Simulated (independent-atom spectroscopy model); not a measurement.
Calculated: angle-resolved photoelectron peak ratio of a uniform film on a substrate, with effective attenuation lengths from TPP-2M inelastic mean free paths (nominal band gaps) corrected for elastic scattering by the single-scattering albedo, Dirac-Hartree-Slater cross sections, magic-angle geometry in the dipole approximation. Angles are from the surface normal. Film PbS (7.4 g/cm³) on SrTiO₃ (5.12 g/cm³), photon energy 5414.7 eV, peaks Pb 3d5/2 (film) and Ti 1s (substrate).

Attenuation lengths: 4.24 nm for the film peak in the film, 0.977 nm for the substrate peak in the film and 0.856 nm in the substrate.

Question: The model is R = R∞·[1 − exp(−d/(L_f cos θ))]/exp(−d/(L_s cos θ)), with L_f and L_s the lengths of the film and substrate peaks in the film, and R∞ = 7.261 the ratio of the two bulk signals. How thick is the film?

```csv
emission angle (°),film/substrate ratio
0,1.20
10,1.22
20,1.31
30,1.47
40,1.77
45,2.01
50,2.35
55,2.85
```

Answer: d = 0.46 nm. At normal emission 1 − exp(−d/L_f) = 0.103 and exp(−d/L_s) = 0.624, which gives R ≈ 1.20.
